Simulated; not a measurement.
# La3InN: what a change of scf.convergence.dr2_threshold does

All numbers are calculated (PBE, no spin polarisation, no spin-orbit coupling; PAW set soft_2, 420 eV, k-mesh 6×6×6), not measured. These are the settings of the reference run.

Cell:

```
CELL_PARAMETERS angstrom
5.14213 0.00000 0.00000
0.00000 5.14213 0.00000
0.00000 0.00000 5.14213
ATOMIC_POSITIONS crystal
La 0.00000 0.50000 0.50000
La 0.50000 0.00000 0.50000
La 0.50000 0.50000 0.00000
In 0.00000 0.00000 0.00000
N 0.50000 0.50000 0.50000
```

The reference run of this cell is solved again as a single point with these keys changed:

| key | reference run | changed run |
| --- | --- | --- |
| scf.convergence.dr2_threshold | not typed | 1e-09 |

Problem. How does the changed run end?

Solution. 

```
                                    quantity  reference run  changed run
energy, changed less reference (meV an atom)              0          0.0
                              pressure (GPa)            0.0          0.0
                        largest force (eV/Å)           0.00         0.00
                        gap on the mesh (eV)           0.00         0.00
```

It took 8 iterations from the trained starting density.

Caveats: a single point, atoms not relaxed again.

Of two timed runs behind this (inputs of 5 atoms), the shorter took 1.2 s of wall time and the longer 5 s, on 8 threads of Arm Neoverse V1. Of these: PBE cell relaxation, 5 s. Launch command: `dft run input.yaml --threads 8 --pin off --max-ram 14336MiB --backend cpu --events-out ev --progress --plain --runs-dir out`. The hosts were shared, and the program was a development build.
